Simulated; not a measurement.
Input:

Input:
```yaml
crystal:
  lattice:
    - [0.0, 2.819655, 2.819655]
    - [2.819655, 0.0, 2.819655]
    - [2.819655, 2.819655, 0.0]
  atoms:
    - { symbol: Cl, position: [0.0, 0.0, 0.0] }
    - { symbol: Na, position: [0.5, 0.5, 0.5] }
kpoints:
  mp_grid: { grid: [7, 7, 7] }
basis: { xc_grid: 2 }
hamiltonian:
  xc: pbe
  pseudopotentials: { kind: paw }
scf:
  occupations: { method: gaussian, width: 0.05 }
relax:
  f_tol: 0.02
  max_steps: 150
  cell: {}
output: { eigenvalues: true }
```

Output (shortened):

```
Pseudopotential: Cl, paw, valence charge 7
Pseudopotential: Na, paw, valence charge 9
Functional definition: PBE
Crystal: 2 atoms, lattice volume = 44.835 Å³
Basis set: ecut = 420 eV, 893 PW (Γ), exchange–correlation on 54×54×54 points (8 copies of the dense FFT grid, shifted against one another)
Bands: 12, of which v1, the nominal top of the filled ones, is band 8 counted from 1 (7 counted from 0)
Symmetry: 48 space group operations
Space group: Fm-3m (ITA 225), of the structure as read, at distance tolerance 3.6e-5 Å
k-points: 20 of 343
SCF iter   1: F=—  HF=-2569.552005 eV  |F-HF|=—  |Δ(HF+E_count)|=         —  Δρ=9.32e-4  dr2=5.51e-4  ethr=1.77e-3  ⟨swp⟩=6.0  Hψ=1414  notcnv=0
preconditioner: auto → none
SCF iter   2: F=—  HF=-2569.552094 eV  |F-HF|=—  |Δ(HF+E_count)|=   8.85e-5  Δρ=1.05e-3  dr2=7.56e-4  ethr=3.44e-6  ⟨swp⟩=2.0  Hψ=540  notcnv=0
SCF iter   3: F=—  HF=-2569.551892 eV  |F-HF|=—  |Δ(HF+E_count)|=   2.02e-4  Δρ=5.22e-4  dr2=1.94e-4  ethr=3.44e-6  ⟨swp⟩=2.0  Hψ=280  notcnv=0
SCF iter   4: F=—  HF=-2569.551833 eV  |F-HF|=—  |Δ(HF+E_count)|=   5.89e-5  Δρ=1.96e-4  dr2=2.77e-5  ethr=1.21e-6  ⟨swp⟩=2.2  Hψ=288  notcnv=0
SCF iter   5: F=—  HF=-2569.551870 eV  |F-HF|=—  |Δ(HF+E_count)|=   3.66e-5  Δρ=5.10e-5  dr2=1.87e-6  ethr=1.73e-7  ⟨swp⟩=2.0  Hψ=304  notcnv=0
SCF iter   6: F=—  HF=-2569.551869 eV  |F-HF|=—  |Δ(HF+E_count)|=   4.91e-7  Δρ=1.87e-5  dr2=2.46e-7  ethr=1.17e-8  ⟨swp⟩=2.0  Hψ=294  notcnv=0
SCF iter   7: F=-2569.551869 eV  HF=-2569.551869 eV  |F-HF|=4.17e-8  |Δ(HF+E_count)|=   6.14e-8  Δρ=8.91e-6  dr2=5.73e-8  ethr=6.25e-10  ⟨swp⟩=4.0  Hψ=701  notcnv=0
SCF 1 converged in 7 iterations: F = -2569.551869 eV  dr2 = 5.73e-8
relax step   1: F+E_penalty+E_count = -2569.55186917 eV  Δ(F+E_penalty+E_count) = +0.000e0 eV  max|allowed force component| = 0.0 eV/Å  Δτ_max = 0.0000 Å  P = +0.759 GPa  Ω = 44.835 Å³  (7 SCF iters, dr2 threshold 1.00e-7 eV, accepted)
Crystal: 2 atoms, lattice volume = 45.729 Å³
iter 1 solved again at ethr=2.51e-6 eV; its pass at ethr=3.10e-3 eV (dr2=4.02e-4 eV) is discarded
SCF iter   1: F=—  HF=-2569.554804 eV  |F-HF|=—  |Δ(HF+E_count)|=         —  Δρ=8.12e-4  dr2=4.07e-4  ethr=2.51e-6  ⟨swp⟩=2.1  Hψ=1684  notcnv=0
preconditioner: auto → none
SCF iter   2: F=—  HF=-2569.554600 eV  |F-HF|=—  |Δ(HF+E_count)|=   2.04e-4  Δρ=3.40e-4  dr2=4.30e-5  ethr=2.51e-6  ⟨swp⟩=2.7  Hψ=432  notcnv=0
SCF iter   3: F=—  HF=-2569.554632 eV  |F-HF|=—  |Δ(HF+E_count)|=   3.14e-5  Δρ=1.30e-4  dr2=5.29e-6  ethr=2.69e-7  ⟨swp⟩=2.0  Hψ=320  notcnv=0
SCF iter   4: F=—  HF=-2569.554631 eV  |F-HF|=—  |Δ(HF+E_count)|=   6.61e-7  Δρ=1.72e-5  dr2=2.15e-7  ethr=3.31e-8  ⟨swp⟩=2.2  Hψ=317  notcnv=0
SCF iter   5: F=-2569.554631 eV  HF=-2569.554631 eV  |F-HF|=1.29e-8  |Δ(HF+E_count)|=   9.59e-9  Δρ=4.39e-6  dr2=7.30e-9  ethr=1.25e-9  ⟨swp⟩=5.0  Hψ=1064  notcnv=0
SCF 2 converged in 5 iterations: F = -2569.554631 eV  dr2 = 7.30e-9
relax step   2: F+E_penalty+E_count = -2569.55463104 eV  Δ(F+E_penalty+E_count) = -2.762e-3 eV  max|allowed force component| = 0.0 eV/Å  Δτ_max = 0.0000 Å  P = +0.248 GPa  Ω = 45.729 Å³  energy of the carried Pulay correction = -1.866e-5 eV  (5 SCF iters, dr2 …
Crystal: 2 atoms, lattice volume = 46.174 Å³
iter 1 solved again at ethr=6.24e-7 eV; its pass at ethr=3.10e-3 eV (dr2=9.98e-5 eV) is discarded
SCF iter   1: F=—  HF=-2569.554990 eV  |F-HF|=—  |Δ(HF+E_count)|=         —  Δρ=4.02e-4  dr2=1.02e-4  ethr=6.24e-7  ⟨swp⟩=2.4  Hψ=1673  notcnv=0
preconditioner: auto → none
SCF iter   2: F=—  HF=-2569.554984 eV  |F-HF|=—  |Δ(HF+E_count)|=   6.48e-6  Δρ=1.69e-4  dr2=1.07e-5  ethr=6.24e-7  ⟨swp⟩=2.5  Hψ=417  notcnv=0
SCF iter   3: F=—  HF=-2569.554981 eV  |F-HF|=—  |Δ(HF+E_count)|=   2.66e-6  Δρ=6.69e-5  dr2=1.47e-6  ethr=6.68e-8  ⟨swp⟩=2.0  Hψ=314  notcnv=0
SCF iter   4: F=-2569.554981 eV  HF=-2569.554981 eV  |F-HF|=1.70e-8  |Δ(HF+E_count)|=   1.71e-7  Δρ=9.12e-6  dr2=6.13e-8  ethr=9.59e-10  ⟨swp⟩=2.9  Hψ=902  notcnv=0
SCF 3 converged in 4 iterations: F = -2569.554981 eV  dr2 = 6.13e-8
relax step   3: F+E_penalty+E_count = -2569.55498105 eV  Δ(F+E_penalty+E_count) = -3.500e-4 eV  max|allowed force component| = 0.0 eV/Å  Δτ_max = 0.0000 Å  P = +0.013 GPa  Ω = 46.174 Å³  energy of the carried Pulay correction = -2.783e-5 eV  (4 SCF iters, dr2 …
Crystal: 2 atoms, lattice volume = 46.174 Å³
iter 1 solved again at ethr=4.10e-6 eV; its pass at ethr=3.10e-3 eV (dr2=6.56e-4 eV) is discarded
SCF iter   1: F=—  HF=-2569.553227 eV  |F-HF|=—  |Δ(HF+E_count)|=         —  Δρ=3.34e-4  dr2=1.14e-6  ethr=4.10e-6  ⟨swp⟩=2.6  Hψ=1957  notcnv=0
preconditioner: auto → none
SCF iter   2: F=—  HF=-2569.554575 eV  |F-HF|=—  |Δ(HF+E_count)|=   1.35e-3  Δρ=1.68e-4  dr2=4.28e-7  ethr=7.12e-9  ⟨swp⟩=2.0  Hψ=400  notcnv=0
SCF iter   3: F=—  HF=-2569.554958 eV  |F-HF|=—  |Δ(HF+E_count)|=   3.83e-4  Δρ=5.65e-5  dr2=5.01e-8  ethr=2.67e-9  ⟨swp⟩=2.0  Hψ=380  notcnv=0
SCF iter   4: F=—  HF=-2569.555007 eV  |F-HF|=—  |Δ(HF+E_count)|=   4.89e-5  Δρ=4.26e-6  dr2=9.78e-9  ethr=3.13e-10  ⟨swp⟩=2.0  Hψ=380  notcnv=0
SCF iter   5: F=-2569.555007 eV  HF=-2569.555007 eV  |F-HF|=2.09e-10  |Δ(HF+E_count)|=   1.09e-8  Δρ=2.74e-7  dr2=1.80e-11  ethr=1.00e-12  ⟨swp⟩=5.0  Hψ=1212  notcnv=0
SCF 4 converged in 5 iterations: F = -2569.555007 eV  dr2 = 1.80e-11
relax step   4: F+E_penalty+E_count = -2569.55500671 eV  Δ(F+E_penalty+E_count) = -2.566e-5 eV  max|allowed force component| = 0.0 eV/Å  Δτ_max = 0.0000 Å  P = +0.012 GPa  Ω = 46.174 Å³  stress off target by 1.21e-2 GPa  SCF on the basis re-selected at this …
basis re-selected at this cell: Δ(F+E_penalty+E_count) = -2.566e-5 eV, ΔP = -0.001 GPa vs the last step
the relaxation is at rest under the 48 symmetry operations that the run kept from its start: a minimum is not shown …
SCF converged after 5 iterations
Stability not checked: this state was not tested for a lower state beside it, because too few of the mixer's solves of this state at the end of the SCF gave a …
Free energy (F): -2569.555007 eV
Harris-Foulkes:  -2569.555007 eV  (|F-HF|=2.09e-10)
Internal energy: -2569.555007 eV  (E = F + TS)
E sigma→0 (E₀):  -2569.555007 eV
Fermi energy:    3.386911 eV
--- Per-component energies (eV) ---
  E_band       = -238.263170
  E_kinetic    = 282.803120
  E_local      = -1543.918750  (includes V_loc(G=0)·N_el)
  E_nonlocal   = 143.524061
  E_hartree    = 544.669912
  E_xc         = -146.968652
  E_vxc        = -173.216728  (∫ρ·V_xc dr)
  E_paw        = -922.537777  (= ΣΔE_a)
  E_vpaw       = -36.794814  (= ΣTr[D̂ρ^β])
  E_aug_tail   = 0.000057  (compensation charges beyond the density's cutoff)
  E_ewald      = -927.126978
  E_smearing   =  0.000000  (= −TS)
  E_closure    =  0.000000  (closes the sum)
  Σ components = -2569.555007   (vs F -2569.555007, Δ=0.00e0)
  [band-id]    e_kinetic+e_local+e_nonlocal+2·e_hartree+e_vxc+e_vpaw+e_augmentation_tail = -238.263230   (vs E_band -238.263170, Δ=-6.03e-5)
--- Forces (eV/Å), atoms counted from 1 ---
  atom   1  Cl     0.00000000     0.00000000     0.00000000
  atom   2  Na     0.00000000     0.00000000     0.00000000
  max |Σ_I F_I| component: 0.0 eV/Å
--- Stress (GPa, compression-positive) ---
        0.012086       0.000000       0.000000
        0.000000       0.012086       0.000000
        0.000000       0.000000       0.012086
  P = ⅓ Tr σ = 0.0121 GPa (0.121 kbar)
--- Band table (eV; the first three rows and the last of 20) ---
  k-point 0: bands = ["-48.0788", "-19.9891", "-19.9891", "-19.9891", "-11.7052", "0.8879", "0.8879", "0.8879", "5.8854", "11.8929", "11.8929", "11.8929"]
  k-point 1: bands = ["-48.0787", "-19.9939", "-19.9894", "-19.9894", "-11.6500", "0.4448", "0.8390", "0.8390", "6.4976", "11.2613", "12.1131", "12.1131"]
  k-point 2: bands = ["-48.0784", "-20.0046", "-19.9902", "-19.9902", "-11.5222", "-0.3485", "0.7333", "0.7333", "7.5832", "10.7549", "12.0591", "12.0591"]
  k-point 19: bands = ["-48.0780", "-20.0026", "-20.0022", "-19.9957", "-11.3436", "-0.3126", "-0.2510", "0.3044", "9.5284", "10.0536", "10.8069", "12.4414"]
--- Relaxed structure (3 steps of the walk, 3 accepted, 1 SCFs on fresh bases) ---
  F+E_penalty+E_count = -2569.55500671 eV   max|allowed force component| = 0.0 eV/Å   (the final SCF, on the basis selected at the relaxed cell)
  cell:  # Å, volume = 46.1744 Å³
    - [0.0, 2.8474560170385237, 2.8474560170385237]
    - [2.8474560170385237, 0.0, 2.8474560170385237]
    - [2.8474560170385237, 2.8474560170385237, 0.0]
  atoms:
    - { symbol: Cl, position: [0.0, 0.0, 0.0] }
    - { symbol: Na, position: [0.5, 0.5, 0.5] }
```

Cost: very roughly 3 core-seconds on shared cores.

Symmetry was held in the PBE relaxation.

Potentials: the later of the program's two PAW sets.

The program is a plane-wave DFT code.
